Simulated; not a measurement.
Input and command of a plane-wave DFT calculation:

```yaml
crystal:
  lattice:
    - [-3.4609789194, -3.4609789194, 3.4609789194]
    - [-3.4609789194, 3.4609789194, -3.4609789194]
    - [3.4609789194, -3.4609789194, -3.4609789194]
  atoms:
    - { symbol: Ag, position: [0.5, 0.5, 0.5] }
    - { symbol: Na, position: [0.0, 0.5, 0.5] }
    - { symbol: Ag, position: [0.5, 0.0, 0.5] }
    - { symbol: Ag, position: [0.0, 0.0, 0.5] }
    - { symbol: Ag, position: [0.5, 0.5, 0.0] }
    - { symbol: Ag, position: [0.0, 0.5, 0.0] }
    - { symbol: Na, position: [0.5, 0.0, 0.0] }
    - { symbol: Ag, position: [0.0, 0.0, 0.0] }
basis:
  ecutwfc: 420
kpoints:
  mp_grid: { grid: [8, 8, 8] }
hamiltonian:
  xc: pbesol
scf:
  occupations: { method: gaussian, width: 0.1 }
output:
  forces: true
  stress: true
  eigenvalues: true
  write_density: true
  write_potential: true
  elf: true
  volumetric_format: npy
relax:
  adjacent_minimum: "off"
  f_tol: 0.015
  max_steps: 60
  cell: { stress_tol: 0.15 }
```

```bash
dft run input.yaml --threads 1 --pin off --max-ram 2560MiB --backend cpu --events-out ev --progress --plain --runs-dir out
```

Processor: Intel(R) Xeon(R) Platinum 8375C CPU @ 2.90GHz (Ice Lake), 1 thread, on a host shared with other jobs.

Q: Estimate time, memory and problem size.

A: About 3.2 min on 1 thread of Intel(R) Xeon(R) Platinum 8375C CPU @ 2.90GHz (Ice Lake), on a shared host, peak memory 0.88 GiB. It solves 80 bands at 65 k points (the mesh reduced by symmetry) with about 2779 plane waves (on the last cell), in 33 SCF iterations over 5 ionic steps.
